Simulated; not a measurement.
An input:

Input:
```yaml
crystal:
  lattice:
    - [1.98495588, -5.479654892, 0.0]
    - [1.98495588, 5.479654892, 0.0]
    - [0.0, 0.0, 33.0]
  periodic: [true, true, false]
  atoms:
    - { symbol: In, position: [0.878932096, 0.121067904, 0.490445473] }
    - { symbol: Se, position: [0.2833333015, 0.7166666985, 0.4493587664] }
    - { symbol: In, position: [0.121067904, 0.878932096, 0.509554527] }
    - { symbol: Se, position: [0.7166666985, 0.2833333015, 0.5506412336] }
kpoints:
  mp_grid: { grid: [10, 10, 1] }
basis: { xc_grid: 2 }
hamiltonian:
  xc: lda
  pseudopotentials: { kind: paw }
scf:
  occupations: { method: gaussian, width: 0.01 }
relax:
  f_tol: 0.002
  max_steps: 80
  cell: { stress_2d_tol: 0.01 }
output:
  eigenvalues: true
```

How many symmetry operations and irreducible k-points will the run report?

4 operations, 31 of 100 k-points.

With a cutoff of 420 eV, how many plane waves at Γ?

14107.

It took very roughly 5 core-minutes on shared server cores.

Space group C2/m. The layer was cut from a bulk entry of the Materials Project (measured or hypothetical); whether that bulk phase is the ambient one, and whether the layer has been isolated, was not checked. Symmetry was held in the LDA relaxation; its stability against distortions is not shown here.

Potentials: the later of the program's two PAW sets.

The program is a plane-wave DFT code.
